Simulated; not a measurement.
**Is this Si₃B stable against decomposition?**

Method: DFT PBE, scalar-relativistic, plane waves, PAW. All cells share a 420 eV cutoff and Γ-centred k meshes spaced about 0.3 Å⁻¹ or finer (0.25 for metals, 2π included). No spin polarisation.

Formation energies are uncorrected and refer to the elements' standard structures at the same level.

Temperature and zero-point effects are left out.

The competitors are the elements and 2 reference phases of this chemical system (from databases or known types: SiB3, SiB6), relaxed at the same level; other known phases may be missing.

The candidate was reached from: YAu3 type (Pmmn).

```cif
data_structure
_symmetry_space_group_name_H-M 'Pmmn:1'
_symmetry_Int_Tables_number 59
_cell_length_a 3.3838
_cell_length_b 7.2467
_cell_length_c 5.2732
_cell_angle_alpha 90.000
_cell_angle_beta 90.000
_cell_angle_gamma 90.000
_cell_volume 129.31
loop_
_atom_site_label
_atom_site_type_symbol
_atom_site_symmetry_multiplicity
_atom_site_Wyckoff_symbol
_atom_site_fract_x
_atom_site_fract_y
_atom_site_fract_z
_atom_site_occupancy
Si1 Si 4 e 0.50000 0.73405 0.16166 1
Si2 Si 2 b 0.00000 0.50000 0.57335 1
B1 B 2 a 0.50000 0.50000 0.36136 1
```

**Question.** Where does it stand against these competitors?

**Answer.** Not stable. Its formation energy is 0.160 eV/atom. The lowest competing mixture at this composition is this:

```
phase    space group             source  share of atoms  ΔE_f (eV/atom)
   Si              -            element          0.6667         -0.0007
 SiB3  Imma (No. 74)  Materials Project          0.3333          -0.040
```

The lowest database cell of Si (-0.0007) lies slightly below the reference, hence the non-zero entry.

The mixture lies at -0.014 eV/atom, and the candidate lies 174 meV/atom above it. The candidate matches no cell in the subsets of the Crystallography Open Database and the Materials Project at hand. It is metastable at best. Phonons aren't part of this comparison. It holds Si–Si nets (shortest 2.38 Å).
